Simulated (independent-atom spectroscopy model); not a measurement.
**NbAlVC: electron backscattering and penetration**

Material: NbAlVC, density 5.618 g/cm³ (from a DFT-relaxed cell). Monte Carlo simulation with 6000 electron tracks, free-atom Dirac elastic cross sections and the Joy-Luo stopping power; no straggling, secondaries or channelling.

Beam tilt 0° from the normal.

| beam (keV) | backscatter coefficient | mean exit energy / beam energy | depth holding 99 % of tracks (nm) | median deposition depth (nm) | radius holding 90 % of exits (nm) |
| --- | --- | --- | --- | --- | --- |
| 2 | 0.28 | 0.68 | 44 | 14 | 21 |
| 20 | 0.28 | 0.67 | 1600 | 520 | 950 |
| 25 | 0.29 | 0.68 | 2300 | 750 | 1400 |

Run: 1.6 s of CPU time on 1 thread of Intel(R) Xeon(R) Processor @ 2.60GHz (shared host), peak memory 0.87 GiB.
